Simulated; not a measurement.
Problem. Each is relaxed and computed with plane-wave PAW PBE. Which alone has an imaginary phonon mode on a q-mesh?
(A) LaScO3, Pnma (La on 4c, O on 8d, Sc on 4b, O on 4c)
(B) SiO2, P4_12_12 (nearly cubic, a and c both 9.88 Å)
(C) CaO, rock salt
(D) CeO2, fluorite

Solution. B, SiO2, P4_12_12 (nearly cubic). SiO2: gap 5.46 eV, lowest mode -42 cm⁻¹ (its q-mesh was Γ alone); CaO: gap 3.66 eV (indirect), lowest mode 0 cm⁻¹; CeO2: gap 1.89 eV (indirect), lowest mode 0 cm⁻¹; LaScO3: gap 3.92 eV (direct), lowest mode 0 cm⁻¹. The 4f shell is in the valence. Not the usual ambient phase: SiO2, P4_12_12 (nearly cubic). Began spin-polarised and lost the moments: CeO2, fluorite. All cells were relaxed under the symmetry of their starts (and spin orders); stability against distortions was not tested throughout. Rows with no word on spin ran without spin polarisation. No Hubbard U is applied. Spin–orbit coupling is left out wherever it is not named.

Potentials: the later of the program's two PAW sets.
